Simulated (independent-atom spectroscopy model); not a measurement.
## X-ray reflectivity of TiN / SiC

Simulated: specular X-ray reflectivity by Parratt recursion with Névot-Croce roughness and Henke factors; no beam divergence or background; θ is the grazing angle of incidence, not 2θ. Photon energy 8047.8 eV; layers from the top.

```tsv
layer	density (g/cm³)	thickness (nm)	roughness of its top (nm)
TiN	4.48	12.4	0.54
SiC	3.21	substrate	0.82
```

| θ (°) | log₁₀ R |
| --- | --- |
| 0.1 | -0.02 |
| 0.15 | -0.03 |
| 0.2 | -0.05 |
| 0.25 | -0.09 |
| 0.3 | -0.42 |
| 0.35 | -0.82 |
| 0.4 | -1.36 |
| 0.45 | -1.92 |
| 0.5 | -2.14 |
| 0.55 | -2.14 |
| 0.6 | -2.21 |
| 0.65 | -2.41 |
| 0.7 | -2.70 |
| 0.75 | -3.01 |
| 0.8 | -3.17 |
| 0.85 | -3.16 |
| 0.9 | -3.16 |
| 0.95 | -3.25 |
| 1 | -3.42 |
| 1.05 | -3.66 |
| 1.1 | -3.87 |
| 1.15 | -3.95 |
| 1.2 | -3.95 |
| 1.25 | -3.97 |
| 1.3 | -4.05 |
| 1.35 | -4.21 |
| 1.4 | -4.39 |
| 1.45 | -4.55 |
| 1.5 | -4.63 |
| 1.55 | -4.65 |
| 1.6 | -4.69 |
| 1.65 | -4.77 |
| 1.7 | -4.91 |
| 1.75 | -5.06 |
| 1.8 | -5.19 |
| 1.85 | -5.27 |
| 1.9 | -5.32 |
| 1.95 | -5.38 |
| 2 | -5.47 |
| 2.05 | -5.59 |

The reflectivity stays below one half from 0.3° on. Away from its ends the grid shows no minima deeper than 0.02 in log₁₀ R, and log₁₀ R is -5.6 at 2.05°.
